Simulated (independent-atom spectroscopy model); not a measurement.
Simulated ion backscattering from a thin film (Rutherford cross sections with L'Ecuyer screening, mean atomic weights, no energy loss or resonances); ideal resolution, and atoms about as light as the ion give no peak. Conditions: 0.2 MeV ¹H ions, scattering angle 120°.

Q: Which composition gives this spectrum?

```tsv
energy (keV)	relative intensity
182.0	19.2
191.8	10.8
194.5	23.0
195.7	100.0
```

In this model the signal per atom, relative to the largest, is 0.0824 for the peak at 182.0, 0.325 for the peak at 191.8, 0.689 for the peak at 194.5, 1.00 for the peak at 195.7.

A. La₂Ag₂Ge₃S₆
B. La₂Ag₂GeS₉
C. La₃AgGeS₇
D. La₂Ag₂GeS₅

A: C. Assignments: 182.0 S, 191.8 Ge, 194.5 Ag, 195.7 La. Intensity over signal per atom gives S 19.2/0.0824 ≈ 230, Ge 10.8/0.325 ≈ 33, Ag 23.0/0.689 ≈ 33, La 100.0/1.00 ≈ 100, in the ratio 7 : 1 : 1 : 3.
